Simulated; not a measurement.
Ga$_{2}$AsP in space group R3m (No. 160; Ga on 3a, Ga on 3a, P on 3a, As on 3a) under volume change, the unnamed program at the r²SCAN level (PAW), shape and atoms relaxed at each volume.

| V (Å³/atom) | E − E(relaxed) (meV/atom) | P (GPa) | gap on the k-mesh (eV) |
|---|---|---|---|
| 19.532 | ? | ? | ? |
| 20.176 | 21.5 | 5.66 | 1.60 |
| 20.820 | 5.1 | 2.60 | 1.61 |
| 21.464 | 0.0 | 0.01 | 1.46 |
| 22.107 | 4.5 | -2.19 | 1.27 |
| 22.751 | ? | ? | ? |
| 23.395 | 36.8 | -5.63 | 0.84 |

### Question
Fill in the missing entries.

### Answer

- 19.532, E − E(relaxed) (meV/atom): 51.4
- 19.532, P (GPa): 9.27
- 19.532, gap on the k-mesh (eV): 1.52
- 22.751, E − E(relaxed) (meV/atom): 17.2
- 22.751, P (GPa): -4.06
- 22.751, gap on the k-mesh (eV): 1.05

### Question
What does a third-order Birch–Murnaghan fit give for V₀, B₀ and B′?

### Answer
V₀ = 21.47 Å³/atom, B₀ = 79.4 GPa, B′ = 4.5.

The first step of the workflow began from a Materials Project structure, measured or hypothetical; the Crystallography Open Database copy checked does not list it. With P and As taken as one species the cell has the higher symmetry F-43m, so it may be an ordered model of a mixed-site phase. Its standing as an ambient phase is unchecked. The cell was relaxed with r²SCAN under the symmetry of its start; its stability against distortions is not shown here. Scalar-relativistic: spin–orbit coupling is off unless named, which matters more the heavier the elements.

Potentials: the later of the program's two PAW sets.
